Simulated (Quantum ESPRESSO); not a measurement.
Electric field gradients in Li3P (changed cell)

```
Li3P
1.0
    4.17708     0.00000     0.00000
   -2.08854     3.61746     0.00000
    0.00000     0.00000     7.69800
Li P
6 2
Direct
  0.00000   0.00000   0.25000
  0.00000   0.00000   0.75000
  0.33333   0.66667   0.58517
  0.66667   0.33333   0.41483
  0.66667   0.33333   0.08517
  0.33333   0.66667   0.91483
  0.33333   0.66667   0.25000
  0.66667   0.33333   0.75000
```
The cell was made here from a computed Materials Project entry: strained by +2 % along the unique axis and by -1 % across it, atoms relaxed (PBE without dispersion, pw.x of a modified build of Quantum ESPRESSO, symmetry kept). The parent is Li3P in P6₃/mmc; whether this form has been observed was not checked. Stability against distortions was not tested.

Computed: field gradients by PBE PAW (JTH datasets; density from pw.x of Quantum ESPRESSO, gradients reconstructed from it by a script), 20 Ha, k-mesh 6×6×3 through Γ.

| site | site symmetry | Vzz (10²¹ V/m²) | η_Q | ∣C_Q∣ (MHz) |
|---|---|---|---|---|
| Li1 (atoms 1, 2) | -6m2 | 0.33 | 0.00 | 0.32 (⁷Li) |
| Li2 (atoms 3, 4, 5, 6) | 3m | under 0.2 | – | under 0.19 (⁷Li) |
| P (atoms 7, 8) | -6m2 | 2.36 | 0.00 | – |

Quadrupole moments taken as inputs (sizes, barn, from the tables of PySCF and pymatgen): ⁷Li 0.0401.

Convention: |Vzz| is the largest principal value, η_Q = (Vxx − Vyy)/Vzz, |C_Q| = |eQVzz/h|. Cores are frozen. Against all-electron runs on small test molecules, this scheme's |Vzz| missed by +6 % on Li. P had no test against all-electron runs.
